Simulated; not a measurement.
CsSnBr3 (cubic perovskite, space group No. 221) is relaxed with PBE (plane waves, PAW). What lattice parameters of the conventional cell result?

a = 5.887 Å.

Is it a metal or does it have a gap at this level?

A gap of 0.63 eV, direct.

Space group Pm-3m (cubic perovskite). The PBE relaxation kept the symmetry of its start. The volume moved by 18 % from the start of the relaxation. Spin–orbit coupling is left out wherever it is not named.

Potentials: the later of the program's two PAW sets.
